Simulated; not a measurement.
## Relativity along a family in space group Pm-3m

All-electron LAPW with r²SCAN. Each compound is solved scalar-relativistically and non-relativistic at one fixed cell (conventional cell and sites; prototypes and MP cells are computed structures that needn't be known phases). Gaps are the smallest over the k mesh and a high-symmetry path, and those under 0.4 eV may close elsewhere:

ZnNi: a = 2.89 Å, b = 2.89 Å, c = 2.89 Å; Zn 1b (0.500 0.500 0.500), Ni 1a (0.000 0.000 0.000); 13×13×13 mesh, smearing 0.08 eV, MP-relaxed cell mp-1486
CdAg: a = 3.35 Å, b = 3.35 Å, c = 3.35 Å; Cd 1b (0.500 0.500 0.500), Ag 1a (0.000 0.000 0.000); 11×11×11 mesh, smearing 0.05 eV, MP-relaxed cell mp-2642
SrCd: a = 4.04 Å, b = 4.04 Å, c = 4.04 Å; Sr 1b (0.500 0.500 0.500), Cd 1a (0.000 0.000 0.000); 9×9×9 mesh, smearing 0.05 eV, MP-relaxed cell mp-30496
LaIn: a = 3.95 Å, b = 3.95 Å, c = 3.95 Å; La 1b (0.500 0.500 0.500), In 1a (0.000 0.000 0.000); 10×10×10 mesh, smearing 0.08 eV, MP-relaxed cell mp-20582
AlPt: a = 3.09 Å, b = 3.09 Å, c = 3.09 Å; Al 1a (0.000 0.000 0.000), Pt 1b (0.500 0.500 0.500); 11×11×11 mesh, smearing 0.03 eV, MP-relaxed cell mp-10903
ScAu: a = 3.39 Å, b = 3.39 Å, c = 3.39 Å; Sc 1b (0.500 0.500 0.500), Au 1a (0.000 0.000 0.000); 12×12×12 mesh, smearing 0.08 eV, MP-relaxed cell mp-11256

| compound | largest Z | P scalar (GPa) | P non-relativistic less P scalar (GPa) | gap scalar (eV) | gap non-relativistic (eV) |
| --- | --- | --- | --- | --- | --- |
| ZnNi | 30 | -6.4 | ? | none | none |
| CdAg | 48 | -0.7 | +5.62 | none | none |
| SrCd | 48 | 0.1 | +1.34 | none | none |
| LaIn | 57 | 0.2 | ? | none | none |
| AlPt | 78 | -4.6 | +17.91 | none | none |
| ScAu | 79 | -0.6 | ? | none | none |

Give the missing entry: row "LaIn", column "P non-relativistic less P scalar (GPa)".

+1.51.

Give the missing entry: row "ZnNi", column "P non-relativistic less P scalar (GPa)".

+3.74.

Fill in "P non-relativistic less P scalar (GPa)" for the row "ScAu".

+13.79.

Cost: 12 timed runs behind this (inputs of 2 atoms) took 8.7 to 99 s of wall time each (median 31 s), on one thread of various AMD EPYC, Arm Neoverse and Intel Xeon processors (where recorded). Launch command of the longest: `dft run input.yaml --threads 1 --pin off --max-ram 2048MiB --backend cpu --events-out ev --progress --plain --runs-dir out`. Some hosts were shared with other jobs. The program was a development build.
